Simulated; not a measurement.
## Tl₂SnF₆ in 3 trial structures

Tl₂SnF₆ was placed in 3 structures, taken from a database of computed structures, borrowed from other compounds or built from prototypes, and relaxed with PBEsol and then r2SCAN+rVV10, symmetry kept. Energies are static, from a final single point; gaps are the least over its mesh and special points. Computed values for non-magnetic cells; some structures come from databases, others from prototypes and may be hypothetical.

```json
{"start": "database cell P-3m1 (9 atoms)", "ends in": "P-3m1", "volume (Å³/atom)": "16.26", "energy, r2SCAN+rVV10 (meV/atom)": "0", "gap, r2SCAN+rVV10 (eV)": "4.62", "shaken (PBEsol)": "not tested"}
{"start": "Li2ZrF6 type (No. 162)", "ends in": "P-31m", "volume (Å³/atom)": "19.04", "energy, r2SCAN+rVV10 (meV/atom)": "60", "gap, r2SCAN+rVV10 (eV)": "3.57", "shaken (PBEsol)": "not tested"}
{"start": "Nd2SO6 type (No. 121)", "ends in": "I-42m", "volume (Å³/atom)": "20.47", "energy, r2SCAN+rVV10 (meV/atom)": "360", "gap, r2SCAN+rVV10 (eV)": "0.51", "shaken (PBEsol)": "not tested"}
```
Energies count from the lowest cell; the last column tells what a randomly displaced small cell does when relaxed without symmetry, which tests only the distortions that fit it.

Of the symmetric cells the lowest is the one started from database cell P-3m1 (9 atoms), which ends in P-3m1 (No. 164), 60 meV an atom below the next (Li2ZrF6 type (No. 162)). Other structures, not tried here, could lie lower.

The cells in order of energy (the first three):
- database cell P-3m1 (9 atoms): P-3m1, 16.26 Å³ an atom. 
- Li2ZrF6 type (No. 162): P-31m, 19.04 Å³ an atom. Around Tl lie 6 F at 2.74 Å; around Sn lie 6 F at 1.98 Å; around F lie 1 Sn at 1.98 Å and 2 Tl at 2.74 Å.
- Nd2SO6 type (No. 121): I-42m, 20.47 Å³ an atom. Around Tl lie 4 F at 2.50 Å; around Sn lie 4 F at 1.89 Å; around F lie 1 Sn at 1.89 Å; around F lie 4 Tl at 2.50 Å.

The lowest symmetric cell:
```yaml
crystal:
  lattice:
    - [5.98359, 0.00000, 0.00000]
    - [-2.99179, 5.18194, 0.00000]
    - [0.00000, 0.00000, 4.71897]
  atoms:
    - { symbol: Tl, position: [0.66667, 0.33333, 0.30645] }
    - { symbol: Tl, position: [0.33333, 0.66667, 0.69355] }
    - { symbol: Sn, position: [0.00000, 0.00000, 0.00000] }
    - { symbol: F, position: [0.84109, 0.15891, 0.76843] }
    - { symbol: F, position: [0.84109, 0.68218, 0.76843] }
    - { symbol: F, position: [0.31782, 0.15891, 0.76843] }
    - { symbol: F, position: [0.15891, 0.84109, 0.23157] }
    - { symbol: F, position: [0.15891, 0.31782, 0.23157] }
    - { symbol: F, position: [0.68218, 0.84109, 0.23157] }
```

Spin-orbit coupling is left out; in compounds of Pb, Bi, Tl or Hg it can lower a gap by up to about 1 eV, split its edges or invert the bands.

Wall times with 9 atoms in the input: r2SCAN+rVV10 single point (3 runs), 9.6 to 75 s each; r2SCAN+rVV10 relaxation (3 runs), 38 s to 2.4 min each; PBEsol relaxation (3 runs), 6.8 s to 2.4 min each. They ran on 4 threads of Arm Neoverse V1 or Arm Neoverse V2. Launch command: `dft run input.yaml --threads 4 --pin off --max-ram 4608MiB --backend cpu --events-out ev --progress --plain --runs-dir out`. The times give a sense of scale, and aren't a controlled comparison. The hosts were shared with other jobs. The program was a development build.
